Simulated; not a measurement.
MnF2:
```xyz
6
Lattice="3.4416 -3.4416 0.0000 3.4416 3.4416 0.0000 0.0000 0.0000 3.2939" Properties=species:S:1:pos:R:3 pbc="T T T"
Mn     3.4416     0.0000     1.6470
Mn     0.0000     0.0000     0.0000
F      2.0915     0.0000     0.0000
F      4.7917     0.0000     0.0000
F      3.4416     2.0915     1.6470
F      3.4416    -2.0915     1.6470
```
The run started spin-polarised and ended antiferromagnetic, with the two Mn moments antiparallel.

Relaxed with r²SCAN. Independent-particle spectrum: no excitons, no local fields, no scissors shift; 5×5×7 k-mesh; 0.1 eV broadening; ε₁ of the summed bands alone.

Task: Tabulate the dielectric function from r²SCAN (plane waves, PAW).

Result: 

```csv
E (eV),ε₁ xx,ε₂ xx,ε₁ zz,ε₂ zz
0.0,2.23,0.00,2.28,0.00
0.4,2.24,0.00,2.28,0.00
0.8,2.24,0.00,2.29,0.00
1.2,2.26,0.00,2.30,0.00
1.6,2.28,0.00,2.32,0.00
2.0,2.31,0.00,2.35,0.00
2.4,2.35,0.00,2.38,0.00
2.8,2.40,0.00,2.43,0.00
3.2,2.49,0.00,2.51,0.01
3.6,2.63,0.04,2.61,0.05
4.0,3.02,0.18,2.76,0.10
4.4,2.85,0.91,3.16,0.45
4.8,2.21,0.56,2.49,0.95
5.2,2.70,0.50,2.14,0.36
5.6,2.35,1.32,2.85,0.56
6.0,1.80,0.87,2.38,0.36
6.4,2.00,0.31,2.59,0.50
6.8,2.45,0.36,2.77,0.44
7.2,2.42,0.33,2.74,0.49
7.6,2.65,0.49,3.08,0.59
8.0,2.83,0.59,3.22,0.84
8.4,3.44,0.88,3.84,1.10
8.8,2.44,1.91,2.62,2.51
9.2,2.26,1.71,2.61,1.67
9.6,2.28,1.75,2.51,2.47
10.0,2.02,1.88,1.39,2.72
10.4,1.93,1.91,1.73,3.10
10.8,1.48,2.20,0.35,2.04
11.2,0.77,1.39,0.67,1.59
11.6,1.20,1.16,0.58,0.94
12.0,1.21,1.32,1.02,1.03
```

With all bands, ε∞ without local fields is 2.47 (xx = yy), 2.51 (zz).

Space group P4_2/mnm (rutile). The r²SCAN relaxation kept the symmetry of its start, as lowered by the spin order. The final state is antiferromagnetic, chosen from 5 collinear starts compared on coarse meshes (ties went to the first, and starts can fall back to one state), not a proven ground state. Other orbital occupations within this spin state were not tried. No Hubbard U is applied.

Potentials: the later of the program's two PAW sets.
